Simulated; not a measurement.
### Question
Free-standing sheets of PtSe2, puckered pentagonal (PdSe2)-type layer and W, flat honeycomb-type layer are relaxed with PBE (plane waves, PAW). Aligned at the vacuum level, what band offsets and what type of junction result?

### Answer
PtSe2: VBM -5.49, CBM -3.96 eV; W: VBM -4.93, CBM -4.74 eV. Valence offset 0.56 eV (W higher), conduction offset 0.77 eV (W lower): type I (straddling).

Natural alignment of Kohn–Sham levels: no interface dipole, strain or quasiparticle shift.

Spin orders computed, not proven ground states: W, flat honeycomb-type layer antiferromagnetic. All cells were relaxed under the symmetry of their starts (and spin orders); stability against distortions was not tested throughout. Rows with no word on spin ran without spin polarisation. Scalar-relativistic: spin–orbit coupling is off unless named, which matters more the heavier the elements. Constructed layers (a layer type filled with these elements): PtSe2, puckered pentagonal (PdSe2)-type layer; W, flat honeycomb-type layer.

Potentials: the later of the program's two PAW sets.

Edges and masses are those of Kohn–Sham bands, whose gap is no quasiparticle gap.
